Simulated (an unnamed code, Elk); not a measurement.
# TiAl (P4/mmm): two all-electron programs compared

```yaml
crystal:
  lattice:
    - [2.83730, 0.00000, 0.00000]
    - [0.00000, 2.83730, 0.00000]
    - [0.00000, 0.00000, 4.05910]
  atoms:
    - { symbol: Ti, position: [0.00000, 0.00000, 0.00000] }
    - { symbol: Al, position: [0.50000, 0.50000, 0.50000] }
```

Cell and positions are as listed in the database, not relaxed. Both programs use PBEsol, scalar-relativistic bands, a 10×10×8 mesh for the density and a 16×16×12 mesh for the levels. Elk 11.2.3 with local patches: APW+lo, RKmax 7.5, extra and conduction local orbitals on the fine mesh. The unnamed code: LAPW with a basis error target of 1 meV/atom.

(1) How do the interband spectra along x compare, as means of ε₂ over windows of 3 eV (independent particles; Gaussian lines of σ = 0.15 eV in the unnamed code, Lorentzian lines of half width 0.19 eV in Elk)?

(2) And the Drude plasma energy along x?

Results:

(1) 

```json
{"window (eV)": "3 to 6", "Elk": "11.44", "unnamed code": "12.01", "unnamed code/Elk": "1.05"}
{"window (eV)": "6 to 9", "Elk": "4.56", "unnamed code": "4.36", "unnamed code/Elk": "0.96"}
{"window (eV)": "9 to 12", "Elk": "0.88", "unnamed code": "0.75", "unnamed code/Elk": "0.86"}
{"window (eV)": "12 to 15", "Elk": "0.34", "unnamed code": "0.29", "unnamed code/Elk": "0.85"}
{"window (eV)": "15 to 18", "Elk": "0.21", "unnamed code": "0.18", "unnamed code/Elk": "0.87"}
{"window (eV)": "18 to 21", "Elk": "0.16", "unnamed code": "0.15", "unnamed code/Elk": "0.92"}
{"window (eV)": "21 to 24", "Elk": "0.10", "unnamed code": "0.09", "unnamed code/Elk": "–"}
{"window (eV)": "24 to 27", "Elk": "0.09", "unnamed code": "0.08", "unnamed code/Elk": "–"}
```

Lorentzian tails move some weight between windows, most of all next to a gap or a strong peak.

(2) Elk's sum at the mesh points (smearing 0.19 eV) gives 4.83 eV, the unnamed code's at the mesh points (smearing 0.027 eV) 5.07 eV, and a sum over the unnamed code's slopes with each state quadratic over its cell 5.06 eV. Sums at mesh points hang on mesh and smearing, so their spread is mostly sampling and not basis.

Known limits: these sums move with the mesh, by several per cent and more for small sheets.

Wall time with 2 atoms in the input: PBEsol band structure in the unnamed code, 3.2 min, on one thread of Arm Neoverse V1. The hosts were shared with other jobs. The unnamed code was a development build.
